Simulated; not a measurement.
This Ba₂O₃ structure is the end of a relaxation. The cell was found from a structure generator's guess, not taken from experiment.

Method: DFT PBE, scalar-relativistic, plane waves, PAW. Cutoff 420 eV, Γ-centred mesh, Gaussian smearing, collinear spin.

```yaml
crystal:
  lattice:
    - [6.85118, 0.00000, 0.00000]
    - [-3.42559, 5.93330, 0.00000]
    - [0.00000, 0.00000, 3.58337]
  atoms:
    - { symbol: Ba, position: [0.66667, 0.33333, 0.00000] }
    - { symbol: Ba, position: [0.33333, 0.66667, 0.00000] }
    - { symbol: O, position: [0.50000, 0.50000, 0.50000] }
    - { symbol: O, position: [0.50000, 0.00000, 0.50000] }
    - { symbol: O, position: [0.00000, 0.50000, 0.50000] }
```

Formation energies are uncorrected and refer to the elements' standard structures at the same level (O₂ as a molecule).

Problem. What space group does it have?

Solution. P6/mmm (No. 191). Conventional cell: a = 6.851 Å, c = 3.583 Å. Ba is surrounded by 6 O at 2.67 Å; around O lie 4 Ba at 2.67 Å.

Problem. What is its formation energy per atom?

Solution. −1.68 eV/atom. A negative formation energy is needed for stability but isn't enough: competing phases decide.

Problem. Is it a metal?

Solution. Yes, bands cross the Fermi level on the 6×6×10 mesh.

Problem. Which magnetic moments does it keep?

Solution. 0.40 μB per atom net, the space between the atoms included; by site: O 0.6 (×3) μB.

The last run used collinear spin, a 6×6×10 mesh (in the run's order of axes) for its 5-atom cell and Gaussian smearing of 0.10 eV. The magnetic state reached may not be the lowest. Symmetry constrained the relaxation, so the result can be a saddle point.

Wall-clock times with 5 atoms in the input, where recorded: PBE single point, 13 s; PBE cell relaxation (2 runs), 83 to 94 s each. They ran on one thread of Arm Neoverse V2. Launch command: `dft run input.yaml --threads 1 --pin off --max-ram 2048MiB --backend cpu --events-out ev --progress --plain --runs-dir out`. The times give a sense of scale, and aren't a controlled comparison. The hosts were shared, and the program was a development build.
